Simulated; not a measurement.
# Relaxing AcS (CsCl-type structure)

Computed with an electronic-structure code (plane waves, PAW, 600 eV cutoff): PBE, scalar-relativistic, no spin polarisation, 10×10×10 k-mesh, Gaussian smearing of 0.05 eV; PAW files: the program's generated set soft_2.

The structure was built from a prototype; whether the compound forms in it isn't claimed.

Starting cell:

```xyz
2
Lattice="3.7044 0.0000 0.0000 0.0000 3.7044 0.0000 0.0000 0.0000 3.7044" Properties=species:S:1:pos:R:3 pbc="T T T"
Ac    0.0000    0.0000    0.0000
S     1.8522    1.8522    1.8522
```

The runs in order:

| run | level | k-mesh | kind | V (Å³/atom) | P (GPa) | E − E(final) (meV/atom) | gap on the mesh (eV) |
| --- | --- | --- | --- | --- | --- | --- | --- |
| 1 | PBE | 10×10×10 | fixed cell | 25.42 | 0.5 | 0.3 | metal |
| 2 | PBE | 10×10×10 | fixed cell | 25.52 | 0.2 | 0.0 | metal |
| 3 | PBE | 10×10×10 | fixed cell | 25.59 | 0.0 | 0.0 | metal |

The cell is relaxed to zero pressure at this level.

The final structure (symmetry read at 0.01 Å). The structure is cubic, space group Pm-3m (No. 221). Conventional cell: a = 3.713 Å, b = 3.713 Å, c = 3.713 Å, α = 90.00°, β = 90.00°, γ = 90.00°. Around Ac (site symmetry m-3m) lie 8 S at 3.22 Å. Around S (site symmetry m-3m) lie 8 Ac at 3.22 Å. (Neighbours are counted to 15 % beyond the shortest distance.)

```
atom  site  symmetry       x       y       z
  Ac    1a      m-3m  0.0000  0.0000  0.0000
   S    1b      m-3m  0.5000  0.5000  0.5000
```

- At the final geometry the gap, band path included, is zero (metallic).
- The equation of state gives B0 = 69 GPa and B0′ = 4.3.
- Against the elements' standard states, run alike and uncorrected, the formation energy is -1.69 eV/atom.
- The runs in the table took roughly 0.6 core-minutes.

**Reading the result.**

The calculation's cell holds 27 valence electrons, an odd number. Without magnetic order each band takes two, so one stays part-filled and the crystal must be a metal. A formal count (Ac³⁺, S²⁻) leaves 1 electron a formula unit beyond the anions' closed shells. It goes into the bands above the anion p states, which fits the metal found.

These numbers lack spin–orbit coupling. Spin polarisation wasn't tried.
